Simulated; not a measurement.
# CoIr: which magnetic state is lowest?

Computed with DFT PBE, scalar-relativistic, plane waves, PAW.

```xyz
2
Lattice="2.6746 0.0000 0.0000 -1.3373 2.3163 0.0000 0.0000 0.0000 4.1025" Properties=species:S:1:pos:R:3 pbc="T T T"
Co    0.0000    0.0000    0.0000
Ir    1.3373    0.7721    2.0513
```

```json
{
 "plane-wave cutoff": "420 eV",
 "Γ-centred k-mesh": "18×18×10",
 "occupation rule": "Gaussian smearing, 0.1 eV",
 "list of starting moments (μB, in atom order)": "3 1",
 "check for lower electronic states after the SCF": "off"
}
```

Each order was relaxed in cell and atoms. A propagation vector, in units of the reciprocal vectors, doubles the cell, which takes an equally dense mesh. Spin–orbit coupling is left out, which for heavy magnetic ions can matter as much as these differences. Site moments are spin moments in atom-centred spheres that scale with the neighbour distance. The states are those that the runs reached from these starts; a lower one can exist.

Order the starts by the energy of the state that they reach, lowest first.
A. no spin
B. ferromagnetic
C. antiferromagnetic, doubled cell, propagation vector (0, 0, 1/2)

C (0.00 meV/atom), B (18.8 meV/atom), A (86.2 meV/atom).

```csv
start,ends,energy above lowest (meV/atom),site moments (μB),gap on mesh (eV),volume (Å³/atom)
no spin,non-magnetic,86.2,none over 0.05,metal,12.68
ferromagnetic,ferromagnetic,18.8,"Co +1.74, Ir +0.31",metal,13.00
"antiferromagnetic, doubled cell, propagation vector (0, 0, 1/2)",antiferromagnetic,0.00,"Co +1.65, Co -1.65",metal,12.92
```

Cost: 3 runs of about 5.9 core-minutes in all, on Arm Neoverse V2 (shared hosts).